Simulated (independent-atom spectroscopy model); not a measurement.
## Sr₃Sn₂O₇: electron backscattering and penetration

Material: Sr₃Sn₂O₇, density 5.941 g/cm³ (from a DFT-relaxed cell). Monte Carlo simulation with 6000 electron tracks, free-atom Dirac elastic cross sections and the Joy-Luo stopping power; no straggling, secondaries or channelling.

Beam tilt 45° from the normal.

| beam (keV) | backscatter coefficient | mean exit energy / beam energy | depth holding 99 % of tracks (nm) | median deposition depth (nm) | radius holding 90 % of exits (nm) |
| --- | --- | --- | --- | --- | --- |
| 3 | 0.40 | 0.71 | 73 | 20 | 42 |
| 20 | 0.43 | 0.75 | 1500 | 420 | 880 |
| 25 | 0.44 | 0.75 | 2100 | 610 | 1300 |

Run: 1.4 s of CPU time on 1 thread of Intel(R) Xeon(R) Processor @ 2.60GHz (shared host), peak memory 0.87 GiB.
